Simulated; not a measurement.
V2BrIS2:
```xyz
6
Lattice="3.6891 0.0000 0.0000 0.0000 4.7658 0.0000 0.0000 0.0000 38.0000" Properties=species:S:1:pos:R:3 pbc="T T F"
V      1.8445     2.3829    17.9245
S      1.8445     0.0000    18.2243
Br     0.0000     2.3829    16.1464
V      0.0000     0.0000    19.8128
S      0.0000     2.3829    19.5482
I      1.8445     0.0000    21.8536
```
The run is spin-polarised.
The layer is periodic in x and y and isolated along z.

Relaxed with PBE.

Q: All from PBE (plane waves, PAW), unless another level is named. Give the magnetic order.

A: ferromagnetic.

Q: Next, the net moment?

A: 0.67 μB per atom.

Space group Pmm2 (Janus FeOCl-type). The layer was typed in or built on a layer type; whether it exists free-standing was not checked. The cell was relaxed with PBE under the symmetry of its start; its stability against distortions is not shown here. Magnetic state: ferromagnetic, chosen from 3 collinear starts compared on coarse meshes (ties went to the first, and starts can fall back to one state), not a proven ground state. No Hubbard U is applied. Scalar-relativistic: spin–orbit coupling is off unless named, which matters more the heavier the elements.

Potentials: the later of the program's two PAW sets.
